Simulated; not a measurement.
Polymorphs of Ga, each relaxed with DFT-PBEsol with PAW potentials:

A: Cmcm
a = 7.6542 Å, b = 4.5697 Å, c = 4.5447 Å, α = β = γ = 90.00°

```tsv
atom	site	symmetry	x	y	z
Ga	8g	..m	0.1621	0.1725	0.2500
```

B: α-Ga (Cmce)
a = 4.4793 Å, b = 7.5963 Å, c = 4.4858 Å, α = β = γ = 90.00°

| atom | site | symmetry | x | y | z |
|---|---|---|---|---|---|
| Ga | 8f | m.. | 0.0000 | 0.3441 | 0.4166 |

C: diamond (Fd-3m)
a = b = c = 5.7586 Å, α = β = γ = 90.00°

```csv
atom,site,symmetry,x,y,z
Ga,8b,-43m,0.5000,0.5000,0.5000
```

Question: Put the candidates in order of energy per atom at 0 K, lowest first, for PBEsol.

Answer: B (+0 meV/atom), A (+16 meV/atom), C (+337 meV/atom)

Typed or built starts, not in the databases checked: C. Not the usual ambient phase: A; C. Unstable at this level: C. All cells were relaxed under the symmetry of their starts (and spin orders); stability against distortions was not tested throughout. Scalar-relativistic: spin–orbit coupling is off unless named, which matters more the heavier the elements.

Energies hold the estimated change up to a 700 eV cutoff; steps of a few meV lie near the error of the meshes.

Potentials: the earlier of the program's two PAW sets. The files were generated under PBE; for other functionals the program regenerates the frozen cores, and for LDA and PBEsol the local potential too.
